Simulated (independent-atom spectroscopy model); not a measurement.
# Ion backscattering of ErInCu₄

Material: ErInCu₄, density 9.802 g/cm³ (from a DFT-relaxed cell). Calculated for a thin film: kinematic factor at the mean atomic weight, Rutherford cross section in the laboratory frame with L'Ecuyer screening, area = atoms × cross section. Energy loss, isotope splitting and nuclear resonances are left out, resolution is ideal, and atoms about as light as the ion give no peak.

Conditions: 0.3 MeV ¹H ions, scattering angle 170°.

```
energy (keV)  assignment  relative intensity  kinematic factor  cross section (b/sr)
       281.7          Cu                75.1            0.9390                  12.1
       289.7          In                52.8            0.9658                  34.1
       292.9          Er               100.0            0.9764                  64.5
```

Question: How do the shares of the listed intensity compare with the atomic fractions?

Answer: Er: 43.9 % of the intensity, 16.7 % of the atoms; Cu: 32.9 % of the intensity, 66.7 % of the atoms; In: 23.2 % of the intensity, 16.7 % of the atoms. The Rutherford cross section grows roughly as Z².
